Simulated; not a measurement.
A structure of BaTiO3 relaxed with PBEsol (plane waves to 420 eV, PAW, scalar-relativistic); single points at other levels follow on the same geometry (PAW; HSE06 at 420 eV on a 6×6×6 k-mesh; no spin-orbit coupling). Space group R3m (No. 160).

```cif
data_Ba3O9Ti3
_chemical_formula_sum 'Ba3 Ti3 O9'
_space_group_name_H-M_alt 'R3m :H'
_space_group_IT_number 160
_space_group_name_Hall 'R 3 -2"'
_cell_length_a 5.63527
_cell_length_b 5.63527
_cell_length_c 6.92605
_cell_angle_alpha 90.000
_cell_angle_beta 90.000
_cell_angle_gamma 120.000
loop_
_atom_site_label
_atom_site_type_symbol
_atom_site_symmetry_multiplicity
_atom_site_Wyckoff_symbol
_atom_site_fract_x
_atom_site_fract_y
_atom_site_fract_z
_atom_site_occupancy
Ba1 Ba 3 a 0.00000 0.00000 0.47364 1
Ti1 Ti 3 a 0.00000 0.00000 0.96263 1
O1 O 9 b 0.33751 0.16875 0.15438 1
```
(The calculation used a cell of 5 atoms; values per cell refer to that cell.)

```json
[
 {"level": "PBEsol", "gap (eV)": "2.32", "kind": "indirect", "conduction minimum": "Γ"},
 {"level": "HSE06", "gap (eV)": "[?]", "kind": "–", "conduction minimum": "[?]"}
]
```

Problem. Fill in the missing entries.

Solution. 
- HSE06, gap (eV): 3.81
- HSE06, conduction minimum: Γ

HSE06 gaps come from a coarse mesh plus a few chosen points, so they may be too large. No spin polarisation in the result.

The run could not lose the symmetry of its start.

The first start was generated by placing the elements on the sites of a structure type. A measured structure of BaTiO3 has the same space group, R3m (No. 160); the sites were not compared with it. Another known form has space group No. 99.
